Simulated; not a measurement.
A starting guess for Ga2W:

```xyz
6
Lattice="0.0000 4.1531 4.5712 2.4487 0.0000 4.5712 2.4487 4.1531 0.0000" Properties=species:S:1:pos:R:3 pbc="T T T"
Ga     1.2244     0.6567     2.2856
Ga     1.2244     3.4964     2.2856
Ga     2.4487     1.4199     4.5712
Ga     2.4487     6.8863     4.5712
W      3.6730     6.2297     6.8568
W      2.4487     4.1531     4.5712
```

Question: What pressure and largest force component does r²SCAN (plane waves, PAW) find here?

Answer: -4.8 GPa and 0.34 eV/Å.

Question: Cell and atoms are relaxed under the start's symmetry. What changes?

Answer: The volume shrinks by 2.6 % and the energy changes by -43 meV/atom; space group Fddd. Structure at the end of this first relaxation, on a 9×9×9 k-mesh:
```xyz
6
Lattice="0.0000 4.1757 4.3650 2.4846 0.0000 4.3650 2.4846 4.1757 0.0000" Properties=species:S:1:pos:R:3 pbc="T T T"
Ga     1.2423     0.7017     2.1825
Ga     1.2423     3.4740     2.1825
Ga     2.4846     1.3861     4.3650
Ga     2.4846     6.9652     4.3650
W      3.7269     6.2635     6.5475
W      2.4846     4.1757     4.3650
```

The start of the workflow was typed in or built on a structure type; neither database checked (COD, Materials Project) lists it. Whether it is the stable phase at ambient conditions was not checked. The r²SCAN relaxation kept the symmetry of its start; whether a distortion lowers the energy is not shown. No spin polarisation was allowed. Scalar-relativistic: spin–orbit coupling is off unless named, which matters more the heavier the elements.

Potentials: the later of the program's two PAW sets.
